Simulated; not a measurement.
In DFT-LDA with PAW potentials, CdTe in the wurtzite structure (P6_3mc) relaxes to a = 4.524 Å, c = 7.426 Å. Cd has 4 nearest neighbours from 2.77 Å (tetrahedral); Te has 4 nearest neighbours from 2.77 Å (tetrahedral). Against the elements it lies at -0.36 eV/atom, with no fitted shifts.

It is gapped at this level: 0.65 eV (direct). The valence maximum lies at Γ and the conduction minimum at Γ. The electron mass is 0.053, 0.056, 0.056 mₑ (principal values).

The workflow started from a Materials Project entry (that database holds measured and hypothetical structures alike); the Crystallography Open Database copy checked does not list it. It is not the phase usual at ambient conditions (space group No. 216). Symmetry was held in the LDA relaxation; its stability against distortions is not shown here. The references are the lowest solids computed at this level, not always the standard phases. Spin–orbit coupling is left out wherever it is not named.

Potentials: the later of the program's two PAW sets.
